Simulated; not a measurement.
A starting guess for ZnCu$_{2}$SnS$_{4}$:

```yaml
crystal:
  lattice:
    - [-2.71350, 2.71350, 5.43550]
    - [2.71350, -2.71350, 5.43550]
    - [2.71350, 2.71350, -5.43550]
  atoms:
    - { symbol: Cu, position: [0.00000, 0.00000, 0.00000] }
    - { symbol: Cu, position: [0.75000, 0.25000, 0.50000] }
    - { symbol: Zn, position: [0.25000, 0.75000, 0.50000] }
    - { symbol: Sn, position: [0.50000, 0.50000, 0.00000] }
    - { symbol: S, position: [0.62900, 0.62800, 0.51300] }
    - { symbol: S, position: [0.11500, 0.11600, 0.48700] }
    - { symbol: S, position: [0.37200, 0.88500, 0.00100] }
    - { symbol: S, position: [0.88400, 0.37100, 0.99900] }
```

**Question.** What pressure and largest force component does plane-wave PAW r²SCAN find here?

**Answer.** -0.2 GPa and 0.39 eV/Å.

**Question.** Cell and atoms are relaxed under the start's symmetry. What changes?

**Answer.** The volume shrinks by 0.9 % and the energy changes by -5 meV/atom; space group I-4. Structure at the end of this first relaxation, on a 6×6×6 k-mesh:
```yaml
crystal:
  lattice:
    - [-2.70726, 2.70726, 5.40914]
    - [2.70726, -2.70726, 5.40914]
    - [2.70726, 2.70726, -5.40914]
  atoms:
    - { symbol: Cu, position: [0.00000, 0.00000, 0.00000] }
    - { symbol: Cu, position: [0.75000, 0.25000, 0.50000] }
    - { symbol: Zn, position: [0.25000, 0.75000, 0.50000] }
    - { symbol: Sn, position: [0.50000, 0.50000, 0.00000] }
    - { symbol: S, position: [0.63514, 0.62871, 0.52214] }
    - { symbol: S, position: [0.10657, 0.11301, 0.47786] }
    - { symbol: S, position: [0.37129, 0.89343, 0.00643] }
    - { symbol: S, position: [0.88699, 0.36486, 0.99357] }
```

The cell was relaxed with r²SCAN under the symmetry of its start. The run is not spin-polarised. Spin–orbit coupling is left out wherever it is not named.

Potentials: the later of the program's two PAW sets.
